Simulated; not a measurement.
Mo:
```xyz
1
Lattice="-1.5558 1.5558 1.5558 1.5558 -1.5558 1.5558 1.5558 1.5558 -1.5558" Properties=species:S:1:pos:R:3 pbc="T T T"
Mo     0.0000     0.0000     0.0000
```

Relaxed with LDA. Special points in fractions of this cell's reciprocal vectors: Γ (0.000, 0.000, 0.000); H (0.500, -0.500, 0.500); N (0.000, 0.000, 0.500); P (0.250, 0.250, 0.250).

Task: List the band energies nearest the Fermi level at these points for LDA (plane waves, PAW).

Result: In eV from the Fermi level; up to four levels below and two above (degenerate sets whole), none deeper than 8.9 eV; … stands for higher levels left out (at Γ, H and P, all those above the Fermi level); points with the same levels are listed once.

```tsv
k	below	above
Γ	-7.40 -1.48 -1.48 -1.48	…
H	-5.78 -5.78	…
N	-5.59 -3.62	1.72 1.77 …
P	-2.73 -2.73 -2.73	…
```

Space group Im-3m (bcc (W type)). Symmetry was held in the LDA relaxation. No spin polarisation was allowed. Spin–orbit coupling is left out wherever it is not named.

Potentials: the earlier of the program's two PAW sets. The files were generated under PBE; for other functionals the program regenerates the frozen cores, and for LDA and PBEsol the local potential too.
